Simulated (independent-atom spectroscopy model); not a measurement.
X-ray reflectivity of CoSi₂ / Au / NbN / ZrN / SiC

Simulated: specular X-ray reflectivity by Parratt recursion with Névot-Croce roughness and Henke factors; no beam divergence or background; θ is the grazing angle of incidence, not 2θ. Photon energy 8047.8 eV; layers from the top.

```
layer  density (g/cm³)  thickness (nm)  roughness of its top (nm)
CoSi₂             4.69            1.73                       0.51
   Au            18.98            1.88                       0.42
  NbN             7.51            1.63                       0.54
  ZrN             6.37            4.09                        0.4
  SiC             3.21       substrate                       0.55
```

```
θ (°)  log₁₀ R
  0.1    -0.02
 0.15    -0.03
  0.2    -0.04
 0.25    -0.06
  0.3    -0.13
 0.35    -0.22
  0.4    -0.35
 0.45    -0.51
  0.5    -0.72
 0.55    -0.94
  0.6    -1.13
 0.65    -1.28
  0.7    -1.39
 0.75    -1.48
  0.8    -1.57
 0.85    -1.67
  0.9    -1.80
 0.95    -1.95
    1    -2.13
 1.05    -2.31
  1.1    -2.51
 1.15    -2.69
  1.2    -2.85
 1.25    -2.97
  1.3    -3.04
 1.35    -3.09
  1.4    -3.13
 1.45    -3.17
  1.5    -3.22
 1.55    -3.30
  1.6    -3.39
 1.65    -3.49
  1.7    -3.62
 1.75    -3.74
  1.8    -3.86
 1.85    -3.95
  1.9    -4.02
 1.95    -4.06
    2    -4.11
 2.05    -4.17
```

The reflectivity stays below one half from 0.4° on. Away from its ends the grid shows no minima deeper than 0.02 in log₁₀ R, and log₁₀ R is -4.2 at 2.05°.
